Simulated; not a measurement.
Polymorphs of HgTe, each relaxed with PBE in a plane-wave PAW code:

A: zinc blende (F-43m), a = b = c = 6.6507 Å, α = β = γ = 90.00°

B: C2/c, a = 8.246 Å, b = 5.046 Å, c = 7.862 Å, α = γ = 90.00°, β = 111.82°

C: P4_2/mmc, a = b = 4.4312 Å, c = 7.9024 Å, α = β = γ = 90.00°

D: P-6m2, a = b = 4.2241 Å, c = 3.8632 Å, α = β = 90.00°, γ = 120.00°

E: P3_121, a = b = 4.7425 Å, c = 10.4014 Å, α = β = 90.00°, γ = 120.00°

Q: Order them by energy per atom at 0 K (lowest first) at the level PBE.

A: A (+0 meV/atom), E (+57 meV/atom), B (+109 meV/atom), D (+271 meV/atom), C (+276 meV/atom)

Q: Give each one's gap.

A: A no gap; B 0.68 eV; C no gap; D no gap; E 0.64 eV.

Constructed cells (a structure type filled with these elements, in neither database checked): B; C; D. Not the usual ambient phase: B; C; D; E. All cells were relaxed under the symmetry of their starts (and spin orders); stability against distortions was not tested throughout. Scalar-relativistic: spin–orbit coupling is off unless named, which matters more the heavier the elements.

Energies hold the estimated change up to a 700 eV cutoff; steps of a few meV lie near the error of the meshes.

Potentials: the later of the program's two PAW sets.
